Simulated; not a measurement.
ZnInGaO$_{4}$ in space group R3m (No. 160; Pearson symbol hR7), an ordered model of a crystal in which Zn and Ga really share one site at random, at seven volumes, DFT-PBEsol with PAW potentials, shape and atoms relaxed at each. One row is withheld.

```tsv
V (Å³/atom)	P (GPa)	gap on the k-mesh (eV)
10.621	20.00	1.54
10.971	12.20	1.41
11.321	5.60	1.29
11.671	0.01	1.17
12.022	-4.73	1.06
12.372	?	?
12.722	-12.12	0.86
```

**Question.** Fit the shown pressures and predict the withheld one.

**Answer.** Third-order Birch–Murnaghan: P = (3/2)B₀(x^(7/2) − x^(5/2))[1 + (3/4)(B′ − 4)(x − 1)] with x = (V₀/V)^(2/3). Least squares on the six rows gives V₀ = 11.672 Å³/atom, B₀ = 171.0 GPa, B′ = 4.54. At V = 12.372, x = 0.9619 and P = -8.73 GPa. The run itself gave -8.74 GPa.

**Question.** Do the same for the gap.

**Answer.** A parabola in y = ln(V/V₀) gives E_g = 1.17 + (-3.8)y + (2)y² eV; at y = 0.0582 that is 0.96 eV. The run gave 0.96 eV.

Symmetry was held in the PBEsol relaxation. Scalar-relativistic: spin–orbit coupling is off unless named, which matters more the heavier the elements.

Potentials: the earlier of the program's two PAW sets. The files were generated under PBE; for other functionals the program regenerates the frozen cores, and for LDA and PBEsol the local potential too.
